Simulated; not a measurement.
Polymorphs of Ge₂W, each relaxed with r²SCAN in a plane-wave PAW code:

A: MoSi2 or CaC2 type (I4/mmm)
a = 3.3234 Å, b = 3.3234 Å, c = 8.1779 Å, α = 90.00°, β = 90.00°, γ = 90.00°

```csv
atom,site,symmetry,x,y,z
Ge,4e,4mm,0.0000,0.0000,0.3377
W,2a,4/mmm,0.0000,0.0000,0.0000
```

B: P6/mmm
a = 4.589 Å, b = 4.589 Å, c = 2.627 Å, α = 90.00°, β = 90.00°, γ = 120.00°

```json
[
 {"atom": "W", "site": "1a", "symmetry": "6/mmm", "x": "0.0000", "y": "0.0000", "z": "0.0000"},
 {"atom": "Ge", "site": "2d", "symmetry": "-6m2", "x": "0.3333", "y": "0.6667", "z": "0.5000"}
]
```

Task: Put the candidates in order of energy per atom at 0 K, lowest first, for r²SCAN.

Result: A (+0 meV/atom), B (+643 meV/atom)

Constructed cells (a structure type filled with these elements, in neither database checked): B. Standing as an ambient phase not checked: A. All cells were relaxed under the symmetry of their starts (and spin orders); stability against distortions was not tested throughout. Rows with no word on spin ran without spin polarisation. Scalar-relativistic: spin–orbit coupling is off unless named, which matters more the heavier the elements.

Energies hold the estimated change up to a 700 eV cutoff; steps of a few meV lie near the error of the meshes.

Potentials: the later of the program's two PAW sets.
